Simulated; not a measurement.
With the unnamed program at the r²SCAN level (PAW), CaO in the CsCl type structure (Pm-3m) relaxes to a = 2.903 Å. Ca has 8 nearest neighbours from 2.51 Å (cubic); O has 8 nearest neighbours from 2.51 Å (cubic). Against the elements it lies at -2.72 eV/atom, with no fitted shifts.

It is gapped at this level: 3.27 eV (indirect). The valence maximum lies at M and the conduction minimum at Γ. The screened hybrid HSE06 puts the gap at 4.48 eV. The hole mass is 0.33, 1.9, 1.9 mₑ (principal values).

An equation-of-state fit gives a bulk modulus of 122 GPa. The relaxed-ion elastic constants in GPa are C11 = 392, C12 = -12.9, C44 = -5.3. Bader charges are Ca +1.51, O -1.51 e.

This is a known high-pressure phase of the composition, computed here at zero pressure and temperature. Symmetry was held in the r²SCAN relaxation. At this level the phase is mechanically unstable. The references are the lowest solids computed at this level, not always the standard phases (solids in place of the gases).

Potentials: the earlier of the program's two PAW sets. The files were generated under PBE; for other functionals the program regenerates the frozen cores, and for LDA and PBEsol the local potential too.
